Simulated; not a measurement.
SiO2 in space group P4_12_12 (No. 92; Si on 4a, O on 8b) at seven volumes, PBE in a plane-wave PAW code, shape and atoms relaxed at each. One row is withheld.

| V (Å³/atom) | P (GPa) | gap on the k-mesh (eV) |
|---|---|---|
| 13.899 | 1.73 | 5.66 |
| 14.357 | ? | ? |
| 14.816 | 0.52 | 5.56 |
| 15.274 | 0.01 | 5.52 |
| 15.732 | -0.45 | 5.47 |
| 16.190 | -0.80 | 5.43 |
| 16.648 | -1.19 | 5.39 |

Q: Fit the shown pressures and predict the withheld one.

A: P = (3/2)B₀(x^(7/2) − x^(5/2))[1 + (3/4)(B′ − 4)(x − 1)] with x = (V₀/V)^(2/3). Least squares on the six rows gives V₀ = 15.286 Å³/atom, B₀ = 15.8 GPa, B′ = 3.06. At V = 14.357, x = 1.0427 and P = 1.09 GPa. The run itself gave 1.08 GPa.

Q: Do the same for the gap.

A: A parabola in y = ln(V/V₀) gives E_g = 5.52 + (-1.5)y + (0)y² eV; at y = -0.0627 that is 5.61 eV. The run gave 5.61 eV.

Symmetry was held in the PBE relaxation.

Potentials: the earlier of the program's two PAW sets.
